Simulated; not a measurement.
AlGa$_{3}$As$_{4}$:
```xyz
8
Lattice="4.0076 0.0000 0.0000 0.0000 4.0076 0.0000 0.0000 0.0000 11.3115" Properties=species:S:1:pos:R:3 pbc="T T T"
Ga     0.0000     0.0000     8.4881
As     2.0038     0.0000     9.9002
Ga     2.0038     2.0038     0.0000
As     0.0000     2.0038     1.4113
Ga     0.0000     0.0000     2.8234
As     2.0038     0.0000     4.2403
Al     2.0038     2.0038     5.6557
As     0.0000     2.0038     7.0711
```

Relaxed with PBEsol. Special points in fractions of this cell's reciprocal vectors: Γ (0.000, 0.000, 0.000); X (0.000, 0.500, 0.000); M (0.500, 0.500, 0.000); Z (0.000, 0.000, 0.500); R (0.000, 0.500, 0.500); A (0.500, 0.500, 0.500).

Task: List the band energies nearest the valence-band maximum at these points for plane-wave PAW PBEsol.

Result: In eV from the valence-band maximum; about four levels below and three above (degenerate sets whole), none deeper than 8.9 eV; points with the same levels are listed once.

```
k                        below           above
-  ---------------------------  --------------
Γ  -1.55 -1.55 -0.01 0.00 0.00  0.74 1.35 1.72
X      -1.07 -1.07 -1.05 -1.03  0.97 1.39 2.76
M      -2.55 -2.54 -2.54 -2.53  1.35 1.35 1.51
Z      -0.70 -0.70 -0.54 -0.54  1.33 1.54 2.21
R      -1.15 -1.11 -1.08 -1.08  2.06 2.13 2.15
A      -2.95 -2.95 -2.90 -2.90  2.32 2.32 2.54
```

Space group P-4m2. The start of the workflow was typed in or built on a structure type; neither database checked (COD, Materials Project) lists it. Its standing as an ambient phase is unchecked. The PBEsol relaxation kept the symmetry of its start; whether a distortion lowers the energy is not shown. Spin–orbit coupling is left out wherever it is not named.

Potentials: the earlier of the program's two PAW sets. The files were generated under PBE; for other functionals the program regenerates the frozen cores, and for LDA and PBEsol the local potential too.
